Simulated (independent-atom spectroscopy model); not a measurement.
# X-ray reflectivity of GaAs / TiSi₂ / MoSe₂ / Al₂O₃

Model calculation of the specular X-ray reflectivity by Parratt recursion with Névot-Croce roughness and Henke factors; no beam divergence or background; θ is the grazing angle of incidence, not 2θ. Photon energy 17479.3 eV; layers from the top.

```tsv
layer	density (g/cm³)	thickness (nm)	roughness of its top (nm)
GaAs	5	6.3	0.37
TiSi₂	3.49	35.6	0.78
MoSe₂	6.4	46.7	0.42
Al₂O₃	3.95	substrate	0.17
```

```
θ (°)  log₁₀ R
 0.06    -0.02
 0.07    -0.03
 0.08    -0.03
 0.09    -0.04
  0.1    -0.05
 0.11    -0.06
 0.12    -0.10
 0.13    -1.24
 0.14    -0.20
 0.15    -0.49
 0.16    -0.44
 0.17    -1.44
 0.18    -1.29
 0.19    -0.83
  0.2    -1.36
 0.21    -1.79
 0.22    -1.49
 0.23    -1.47
 0.24    -1.56
 0.25    -2.45
 0.26    -1.97
 0.27    -2.04
 0.28    -1.85
 0.29    -2.73
  0.3    -2.60
 0.31    -2.64
 0.32    -2.17
 0.33    -2.84
 0.34    -3.14
 0.35    -3.29
 0.36    -2.46
 0.37    -2.87
 0.38    -3.32
 0.39    -3.82
  0.4    -2.74
 0.41    -2.80
 0.42    -3.28
 0.43    -3.48
 0.44    -3.21
 0.45    -2.82
 0.46    -3.24
 0.47    -3.18
 0.48    -4.24
 0.49    -3.05
  0.5    -3.25
 0.51    -3.19
 0.52    -3.64
 0.53    -3.67
 0.54    -3.36
 0.55    -3.47
 0.56    -3.35
 0.57    -4.80
 0.58    -3.67
 0.59    -3.88
  0.6    -3.46
 0.61    -3.91
 0.62    -4.31
 0.63    -4.12
 0.64    -3.84
 0.65    -3.68
```

The reflectivity stays below one half from 0.15° on. Away from its ends the grid shows 19 minima deeper than 0.02 in log₁₀ R, and log₁₀ R is -3.7 at 0.65°. Above the critical angle this step would barely resolve the fastest fringes.
